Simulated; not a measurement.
# LuZn, a known structure type with other elements, at an estimated volume

```
Lu Zn
1.0
     0.00000    2.82266    2.82266
     2.82266    0.00000    2.82266
     2.82266    2.82266    0.00000
Lu Zn
1 1
Direct
  0.00000 0.00000 0.00000
  0.50000 0.50000 0.50000
```

Level: PBE, no spin polarisation; 420 eV; 8×8×8 Γ-centred mesh; cold occupations (width 0.2616 eV); the program, fixed geometry.

Q: What is the formation energy?

A: 0.01 eV an atom against the elements' usual phases (free molecules for gases, crystals otherwise, with no correction for O₂ or N₂), too near zero to call. Relaxing would lower it.

Q: Describe some of the short contacts.

A: Lu–Zn at 2.82 Å: least valence density 0.20 e/Å³ and ELF 0.18 there. Both are smooth PAW fields, read partly inside the augmentation spheres.

Q: Are the atoms at rest?

A: The forces vanish by the symmetry of the sites.

Q: How is the charge shared?

A: Bader charges in e: Lu +1.32, Zn -1.32. In the mean Lu gives up most and Zn takes most.

Q: Is there a gap?

A: It is a metal, with about 1.7 states/eV a cell as the mean within 0.25 eV of the Fermi level, mostly Lu d (82 %).

Q: Is the cell too large or too small?

A: The pressure is 4.4 GPa (compression positive), so with the atoms held at these fractions the cell would first expand.

Origin: a known structure type with other elements, at an estimated volume, so it need not be a known compound. Caveats: wide smearing.

The run behind this (2 atoms in its input) needed 9.8 s of wall time on one thread (processor not recorded). The program was a development build.
